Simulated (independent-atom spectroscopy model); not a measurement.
# Simulated characterisation of Li₂MgBr₄

Density 3.621 g/cm³ (from a DFT-relaxed cell); formula mass 358 g/mol; mass fractions Li 3.9 %, Mg 6.8 %, Br 89.3 %.

**Microprobe k-ratios.** Simulated microprobe data: single-scattering Monte Carlo (8000 tracks, Dirac elastic cross sections, Joy-Luo stopping), k-ratios against notional pure-element standards, absorption on the way out, no fluorescence or Coster-Kronig feeding. H to Be give no line.

Beam 10 keV at normal incidence, take-off angle 40°.

```
 line  mass share (%)  k-ratio  k / mass fraction  escaping fraction  mean depth (nm)
Mg Kα             6.8   0.0744               1.09               0.83              250
Br Lα            89.3    0.844               0.94               0.85              250
```

**Electron backscattering and penetration.** Monte Carlo simulation with 6000 electron tracks, free-atom Dirac elastic cross sections and the Joy-Luo stopping power; no straggling, secondaries or channelling.

Beam tilt 30° from the normal.

| beam (keV) | backscatter coefficient | mean exit energy / beam energy | depth holding 99 % of tracks (nm) | median deposition depth (nm) | radius holding 90 % of exits (nm) |
| --- | --- | --- | --- | --- | --- |
| 2 | 0.34 | 0.70 | 70 | 20 | 35 |
| 5 | 0.36 | 0.70 | 270 | 77 | 150 |
| 25 | 0.36 | 0.72 | 3600 | 1100 | 2200 |

Time and hardware: of two timed runs behind this (inputs of 7 atoms), the shorter needed 0.41 s of wall time and the longer 0.95 s, on one thread of Intel Xeon at 2.6 GHz (Ice Lake). The hosts were shared, so the times are rough.
